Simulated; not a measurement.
**Coordination and ¹⁴N quadrupole coupling in Y2Zn3N4**

Cell: a Materials Project structure (computed, not necessarily an observed phase).

```
Y Zn N
1.0
     5.80275   -3.58962    0.00000
     5.80275    3.58962    0.00000
    -0.18997    0.00000    6.34285
Y Zn N
4 6 8
Direct
  0.48613 0.23005 0.64164
  0.76995 0.51387 0.85836
  0.51387 0.76995 0.35836
  0.23005 0.48613 0.14164
  0.23653 0.06835 0.02998
  0.93165 0.76346 0.47002
  0.76346 0.93165 0.97002
  0.06835 0.23653 0.52998
  0.26088 0.73912 0.75000
  0.73912 0.26088 0.25000
  0.31278 0.15404 0.33193
  0.84596 0.68722 0.16807
  0.68722 0.84596 0.66807
  0.15404 0.31278 0.83193
  0.64907 0.25211 0.97581
  0.74789 0.35093 0.52419
  0.35093 0.74789 0.02419
  0.25211 0.64907 0.47581
```

Atoms are numbered from 1 in the order listed; like atoms form one site, named after its first atom.

Level of theory: DFT, r2SCAN, plane waves and PAW, scalar-relativistic, 500 eV cutoff, Γ-centred 5×5×5 k-points, Fermi–Dirac smearing 0.02 eV.

Q(¹⁴N) = 20.44 mb.

Problem. Rank these N sites by |C_Q|, smallest first.
A. N15: 2 Zn at 1.84–1.97 Å, angle 94°; also 3 Y at 2.40–2.80 Å
B. N11: 2 Zn at 1.98–2.11 Å, 3 Y at 2.36–2.43 Å

Solution. A (1.45 MHz, η = 0.65), B (1.79 MHz, η = 0.83).

Like point charges on the first shell alone (each adding as 1/d³) would put N15 above N11: the kind of neighbour, the covalent part of each bond and the atoms beyond the first shell count as well.

At this cell the principal stresses reach 6 GPa in size with r2SCAN, which can matter for small gradients. The largest force is 0.4 eV/Å, so the atoms aren't at the calculated equilibrium and relaxing them would move these values. Without spin–orbit coupling (the program notes it for Y) the gradients can shift by some per cent, and by up to a factor of two, as the program warns.

The run behind this (18 atoms in its input) took 6.6 min on one thread of Arm Neoverse N1. Command: `dft run input.yaml --threads 1 --pin off --max-ram 2560MiB --backend cpu --events-out ev --progress --plain --runs-dir out`. The host was shared with other jobs. The program was a development build.
